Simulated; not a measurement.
BaO (rock salt, Fm-3m) at seven volumes, PBEsol in a plane-wave PAW code, scaled uniformly. One row is withheld.

| V (Å³/atom) | P (GPa) |
|---|---|
| 18.823 | 9.08 |
| 19.444 | 5.52 |
| 20.065 | 2.53 |
| 20.685 | 0.00 |
| 21.306 | ? |
| 21.926 | -3.95 |
| 22.547 | -5.48 |

Fit the shown pressures and predict the withheld one.

Third-order Birch–Murnaghan: P = (3/2)B₀(x^(7/2) − x^(5/2))[1 + (3/4)(B′ − 4)(x − 1)] with x = (V₀/V)^(2/3). Least squares on the six rows gives V₀ = 20.685 Å³/atom, B₀ = 77.45 GPa, B′ = 4.59. At V = 21.306, x = 0.9805 and P = -2.14 GPa. The run itself gave -2.14 GPa.

The cell was relaxed with PBEsol under the symmetry of its start. Scalar-relativistic: spin–orbit coupling is off unless named, which matters more the heavier the elements.

Potentials: the earlier of the program's two PAW sets. The files were generated under PBE; for other functionals the program regenerates the frozen cores, and for LDA and PBEsol the local potential too.
